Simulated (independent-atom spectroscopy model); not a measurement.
# HoZn₁₂: electron backscattering and penetration

Material: HoZn₁₂, density 8.06 g/cm³ (from a DFT-relaxed cell). Monte Carlo simulation with 6000 electron tracks, free-atom Dirac elastic cross sections and the Joy-Luo stopping power; no straggling, secondaries or channelling.

Beam tilt 0° from the normal.

```
beam (keV)  backscatter coefficient  mean exit energy / beam energy  depth holding 99 % of tracks (nm)  median deposition depth (nm)  radius holding 90 % of exits (nm)
        15                     0.34                            0.71                                700                           220                                400
        20                     0.34                            0.71                               1100                           350                                640
        50                     0.34                            0.71                               5200                          1600                               3000
```

Run: 2.2 s of CPU time on 1 thread of Intel(R) Xeon(R) Processor @ 2.60GHz (shared host), peak memory 0.87 GiB.
